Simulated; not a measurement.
A relaxation computed with an electronic-structure code, from input to last step.

```yaml
crystal:
  lattice:
    - [4.3613245039, 0.0, 0.0]
    - [0.0, 4.3613245039, 0.0]
    - [0.0, 0.0, 4.3613245039]
  atoms:
    - { symbol: Mg, position: [0.5, 0.0, 0.0] }
    - { symbol: Mg, position: [0.0, 0.5, 0.0] }
    - { symbol: Mg, position: [0.0, 0.0, 0.5] }
    - { symbol: Ir, position: [0.0, 0.0, 0.0] }
basis:
  ecutwfc: 420
kpoints:
  mp_grid: { grid: [4, 4, 4] }
hamiltonian:
  xc: pbe
scf:
  occupations: { method: gaussian, width: 0.1 }
  lower_state_search: "off"
output:
  forces: true
  stress: true
  eigenvalues: true
relax:
  adjacent_minimum: "off"
  f_tol: 0.04
  max_steps: 70
  cell: { stress_tol: 0.4 }
```

```bash
dft run input.yaml --threads 1 --pin off --max-ram 2560MiB --backend cpu --events-out ev --progress --plain --runs-dir out
```

These are results of DFT PBE, scalar-relativistic, plane waves, PAW, not measurements.

Of 8 frames 7 are shown, positions in Å and forces in eV/Å; the SCF threshold varies from step to step. The basis is chosen afresh for the last frame, the zero of the energies, and at times for earlier ones too; energy and pressure step there, also at an unchanged geometry. Here that happened at step 6 (-19 meV/atom, 1.2 GPa); the frames before carry an error of that size.

```xyz
4
Lattice="4.3613 0.0000 0.0000 0.0000 4.3613 0.0000 0.0000 0.0000 4.3613" Properties=species:S:1:pos:R:3:forces:R:3 pbc="T T T" step=1 free_energy_over_end_meV_per_atom=953.65 pressure_GPa=39.22
Mg    2.1807    0.0000    0.0000    0.0000    0.0000    0.0000
Mg    0.0000    2.1807    0.0000    0.0000    0.0000    0.0000
Mg    0.0000    0.0000    2.1807    0.0000    0.0000    0.0000
Ir    0.0000    0.0000    0.0000    0.0000    0.0000    0.0000
4
Lattice="4.5739 0.0000 0.0000 0.0000 4.5739 0.0000 0.0000 0.0000 4.5739" Properties=species:S:1:pos:R:3:forces:R:3 pbc="T T T" step=2 free_energy_over_end_meV_per_atom=386.71 pressure_GPa=19.76
Mg    2.2870    0.0000    0.0000    0.0000    0.0000    0.0000
Mg    0.0000    2.2870    0.0000    0.0000    0.0000    0.0000
Mg    0.0000    0.0000    2.2870    0.0000    0.0000    0.0000
Ir    0.0000    0.0000    0.0000    0.0000    0.0000    0.0000
4
Lattice="4.7866 0.0000 0.0000 0.0000 4.7866 0.0000 0.0000 0.0000 4.7866" Properties=species:S:1:pos:R:3:forces:R:3 pbc="T T T" step=3 free_energy_over_end_meV_per_atom=100.57 pressure_GPa=7.62
Mg    2.3933    0.0000    0.0000    0.0000    0.0000    0.0000
Mg    0.0000    2.3933    0.0000    0.0000    0.0000    0.0000
Mg    0.0000    0.0000    2.3933    0.0000    0.0000    0.0000
Ir    0.0000    0.0000    0.0000    0.0000    0.0000    0.0000
4
Lattice="4.9421 0.0000 0.0000 0.0000 4.9421 0.0000 0.0000 0.0000 4.9421" Properties=species:S:1:pos:R:3:forces:R:3 pbc="T T T" step=4 free_energy_over_end_meV_per_atom=25.45 pressure_GPa=1.48
Mg    2.4710    0.0000    0.0000    0.0000    0.0000    0.0000
Mg    0.0000    2.4710    0.0000    0.0000    0.0000    0.0000
Mg    0.0000    0.0000    2.4710    0.0000    0.0000    0.0000
Ir    0.0000    0.0000    0.0000    0.0000    0.0000    0.0000
4
Lattice="4.9907 0.0000 0.0000 0.0000 4.9907 0.0000 0.0000 0.0000 4.9907" Properties=species:S:1:pos:R:3:forces:R:3 pbc="T T T" step=5 free_energy_over_end_meV_per_atom=21.88 pressure_GPa=-0.15
Mg    2.4953    0.0000    0.0000    0.0000    0.0000    0.0000
Mg    0.0000    2.4953    0.0000    0.0000    0.0000    0.0000
Mg    0.0000    0.0000    2.4953    0.0000    0.0000    0.0000
Ir    0.0000    0.0000    0.0000    0.0000    0.0000    0.0000
4
Lattice="4.9907 0.0000 0.0000 0.0000 4.9907 0.0000 0.0000 0.0000 4.9907" Properties=species:S:1:pos:R:3:forces:R:3 pbc="T T T" step=6 free_energy_over_end_meV_per_atom=2.43 pressure_GPa=1.05
Mg    2.4953    0.0000    0.0000    0.0000    0.0000    0.0000
Mg    0.0000    2.4953    0.0000    0.0000    0.0000    0.0000
Mg    0.0000    0.0000    2.4953    0.0000    0.0000    0.0000
Ir    0.0000    0.0000    0.0000    0.0000    0.0000    0.0000
4
Lattice="5.0230 0.0000 0.0000 0.0000 5.0230 0.0000 0.0000 0.0000 5.0230" Properties=species:S:1:pos:R:3:forces:R:3 pbc="T T T" step=8 free_energy_over_end_meV_per_atom=0.00 pressure_GPa=0.25
Mg    2.5115    0.0000    0.0000    0.0000    0.0000    0.0000
Mg    0.0000    2.5115    0.0000    0.0000    0.0000    0.0000
Mg    0.0000    0.0000    2.5115    0.0000    0.0000    0.0000
Ir    0.0000    0.0000    0.0000    0.0000    0.0000    0.0000
```

The start puts this composition into another compound's structure type, which needn't suit it. The cell swells from 20.7 to 31.7 Å³ an atom, so the end can be far from any stable crystal. At the end the space group is Pm-3m (tolerance 0.05 Å).

Time: 17 s on 1 thread of Arm Neoverse V1 (shared host), peak memory 0.35 GiB.

The k mesh is coarse. Spin–orbit coupling is left out, which can shift energies with elements as heavy as these.